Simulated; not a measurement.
SiGeC₂:
```yaml
crystal:
  lattice:
    - [3.15602, 0.00000, 0.00000]
    - [0.00000, 3.15602, 0.00000]
    - [0.00000, 0.00000, 4.45312]
  atoms:
    - { symbol: Si, position: [0.00000, 0.00000, 0.00000] }
    - { symbol: C, position: [0.50000, 0.00000, 0.23635] }
    - { symbol: Ge, position: [0.50000, 0.50000, 0.50000] }
    - { symbol: C, position: [0.00000, 0.50000, 0.76365] }
```

PBEsol (plane waves, PAW) gives a gap of 1.38 eV without spin–orbit coupling, maximum at Γ, minimum at M.

Question: What happens when spin–orbit coupling is switched on?

Answer: The gap decreases by 0.02 eV, to 1.36 eV; maximum at Γ, minimum at M.

Question: Give the hole effective mass with spin–orbit coupling.

Answer: 0.38, 0.45, 0.52 mₑ (principal values).

Space group P-4m2. The start of the workflow was typed in or built on a structure type; neither database checked (COD, Materials Project) lists it. Whether it is the stable phase at ambient conditions was not checked. The PBEsol relaxation kept the symmetry of its start; of distortions, only those at the zone centre were tested.

Potentials: the earlier of the program's two PAW sets. The files were generated under PBE; for other functionals the program regenerates the frozen cores, and for LDA and PBEsol the local potential too.
